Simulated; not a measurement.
An input:

Input:
```yaml
crystal:
  lattice:
    - [2.7757865367, 0.0, 0.0]
    - [-1.3878932683, 2.4039016562, 0.0]
    - [0.0, 0.0, 17.9253324749]
  atoms:
    - { symbol: Re, position: [0.0, 0.0, 0.6250269464] }
    - { symbol: Re, position: [0.3333333333, 0.6666666667, 0.7496434525] }
    - { symbol: Re, position: [0.0, 0.0, 0.8749218726] }
    - { symbol: Re, position: [0.3333333333, 0.6666666667, 0.0] }
    - { symbol: Re, position: [0.0, 0.0, 0.1250781274] }
    - { symbol: Re, position: [0.3333333333, 0.6666666667, 0.2503565475] }
    - { symbol: Re, position: [0.0, 0.0, 0.3749730536] }
    - { symbol: Re, position: [0.6666666667, 0.3333333333, 0.5] }
kpoints:
  mp_grid: { grid: [17, 17, 3] }
  band_path:
    path:
      - [[0.0, 0.0, 0.0], [0.5, 0.0, 0.0], [0.3333333333, 0.3333333333, 0.0], [0.0, 0.0, 0.0], [0.0, 0.0, 0.5], [0.5, 0.0, 0.5], [0.3333333333, 0.3333333333, 0.5], [0.0, 0.0, 0.5]]  # Γ-M-K-Γ-A-L-H-A
      - [[0.5, 0.0, 0.5], [0.5, 0.0, 0.0]]  # L-M
      - [[0.3333333333, 0.3333333333, 0.5], [0.3333333333, 0.3333333333, 0.0]]  # H-K
    npoints: 12
basis: { xc_grid: 2 }
hamiltonian:
  xc: pbe
  pseudopotentials: { paw: { folder: ./paw }, kind: paw }
scf:
  n_extra_bands: 16
  convergence: { dr2_threshold: 0.0000000001 }
  occupations: { method: gaussian, width: 0.1 }
checkpoint: { write: metal.run }
output:
  forces: true
  stress: true
  eigenvalues: true
  cutoff_correction: 700 eV
  dos:
    e_range: [-15.0, 12.0]
    de: 0.05
    nscf_kmesh: { grid: [26, 26, 4] }
    projected: { site_lists: { cell: [Re] } }
```

Task: How many symmetry operations and irreducible k-points will the run report?

Result: 12 operations, 66 of 867 k-points.

Task: With a cutoff of 420 eV, how many plane waves at Γ?

Result: 2363.

It took about 4 core-minutes (a rough figure) on shared server cores.

Space group P-6m2. The start of the workflow was typed in or built on a structure type; neither database checked (COD, Materials Project) lists it. It is not the phase usual at ambient conditions (space group No. 194). The cell was relaxed with PBE under the symmetry of its start; its stability against distortions is not shown here. The run is not spin-polarised. Spin–orbit coupling is left out wherever it is not named.

Potentials: the earlier of the program's two PAW sets.

The program is a plane-wave DFT code.
